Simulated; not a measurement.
Slab of CsCl LaAg (110), 2 layers

The slab is cut from the CsCl crystal, which needn't be the stable phase, as relaxed on PAW files (27.79 Å³/atom), with 16 Å of vacuum and a dipole correction:

```yaml
crystal:
  lattice:
    - [3.81609, 0.00000, 0.00000]
    - [0.00000, 5.39676, 0.00000]
    - [0.00000, 0.00000, 18.69840]
  atoms:
    - { symbol: La, position: [0.75000, 0.00000, 0.42784] }
    - { symbol: Ag, position: [0.25000, 0.50000, 0.42784] }
    - { symbol: La, position: [0.75000, 0.50000, 0.57216] }
    - { symbol: Ag, position: [0.25000, 0.00000, 0.57216] }
```

Computed with an electronic-structure code; functional r²SCAN, scalar-relativistic. Settings: a Γ-centred 9×6×1 k mesh, Fermi–Dirac smearing of 0.08 eV, no spin polarisation. Methods: LAPW: all electrons, basis error target 1 meV/atom; PAW: frozen-core files, cutoff 500 eV.

The bulk energy comes from a cell in the slab's orientation on a 9×6×6 mesh. The surface energy is (E(slab) − N·E(bulk))/2A at zero smearing, the mean of both faces; thin slabs carry quantum-size effects.

Spin–orbit coupling is left out, which matters for the heavy atoms. The PAW files were made under PBE. 

**Question.** As cut, the LAPW slab lies 2.317 eV above 4 atoms of bulk. What surface energy is that?

**Answer.** Over two faces of 20.59 Å² it is 56.3 meV/Å², and times 16.02 J/m² per eV/Å² that gives γ = 0.901 J/m².

**Question.** What do relaxation and the other method give, and what work function comes out?

**Answer.** 

```
method  γ as cut (J/m²)  γ relaxed (J/m²)  Φ as cut (eV)  Φ relaxed (eV)
  LAPW            0.901             0.832           3.16            2.78
   PAW            0.902             0.832           3.15            2.78
```

**Question.** How do the spacings between the planes relax?

**Answer.** From the bottom face up: d12 -10.8 % of 2.698 Å. The outer plane rumples by 0.451 Å.

**Question.** What changes if the images along the normal are cut off in place of the dipole correction?

**Answer.** LAPW then gives: no gap, work function 2.78 eV; PAW: no gap, work function 2.78 eV.

**Question.** What changes if relativity is switched off, at the same positions?

**Answer.** LAPW then gives: no gap, work function 2.66 eV.

Run times: 9 timed runs behind this (inputs of 4 atoms) took 9.3 s to 3.1 min of wall time each (median 53 s), on one thread of AMD EPYC 9R45 (Zen 5). Launch command: `dft run input.yaml --threads 1 --pin off --max-ram 3584MiB --backend cpu --events-out ev --progress --plain --runs-dir out`. The hosts were shared, so the times are rough. The program was a development build.
